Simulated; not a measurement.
Given:

Al3GaN4:
```xyz
8
Lattice="3.1300 0.0000 0.0000 -1.5650 2.7107 0.0000 0.0000 0.0000 10.0819" Properties=species:S:1:pos:R:3 pbc="T T T"
Ga     0.0000     1.8071     0.0570
N      0.0000     1.8071     2.0217
Al     1.5650     0.9036     2.6000
N      1.5650     0.9036     4.5009
Al     0.0000     1.8071     5.0889
N      0.0000     1.8071     6.9888
Al     1.5650     0.9036     7.5742
N      1.5650     0.9036     9.4751
```

This is the PBEsol-relaxed structure. x, y and z are the axes in which the lattice vectors are written.

Problem. All from plane-wave PAW PBEsol, unless another level is named. Give the piezoelectric stress constants (proper, relaxed ions, C/m²).

Solution. e15 = e24 = -0.34, e31 = e32 = -0.59, e33 = 1.36.

Problem. What about the Young's modulus?

Solution. 290 GPa.

Space group P3m1. The start of the workflow was typed in or built on a structure type; neither database checked (COD, Materials Project) lists it. Its standing as an ambient phase is unchecked. The PBEsol relaxation kept the symmetry of its start; its stability against distortions is not shown here. Signs of piezoelectric constants follow the polarity of the cell as given.

Potentials: the earlier of the program's two PAW sets. The files were generated under PBE; for other functionals the program regenerates the frozen cores, and for LDA and PBEsol the local potential too.
